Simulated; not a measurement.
In LDA (plane waves, PAW), AlN in the hexagonal phase (P6_3mc; Al on 2a, Al on 2b, N on 2a, N on 2b) relaxes to a = 3.078 Å, c = 9.968 Å. Al on 2a has 4 nearest neighbours from 1.88 Å (tetrahedral); Al on 2b has 4 nearest neighbours from 1.88 Å (tetrahedral); N on 2a has 4 nearest neighbours from 1.88 Å (tetrahedral); N on 2b has 4 nearest neighbours from 1.88 Å (tetrahedral). Against the elements it lies at -160 kJ/mol of atoms, with no fitted shifts.

It is gapped at this level: 3.97 eV (indirect). The valence maximum lies at Γ and the conduction minimum at M (3 equivalent valleys). The electron mass is 0.40, 0.43, 0.51 mₑ (principal values). The hole mass is 0.25, 4.5, 4.5 mₑ (principal values).

The bulk modulus is 2100 kbar. The relaxed-ion elastic constants in GPa are C11 = 393, C12 = 149, C13 = 96.7, C33 = 421, C44 = 110. The elastic constants imply a Debye temperature near 932 K. Perturbation theory gives ε∞ = 4.48 (xx = yy), 4.60 (zz). Letting the ions move raises it to ε0 = 8.22 (xx = yy), 8.90 (zz). Born charges are Al +2.53 to +2.59, N -2.56 e. The phonon dispersion is stable (no imaginary branch). Without the LO–TO term the highest mode at Γ lies at 843 cm⁻¹.

The cell is a constructed one: a structure type filled with these elements. Its sites differ from those of the usual phase in this space group: another stacking or structure type. The LDA relaxation kept the symmetry of its start. The references are the lowest solids computed at this level, not always the standard phases (solids in place of the gases).

Potentials: the later of the program's two PAW sets.
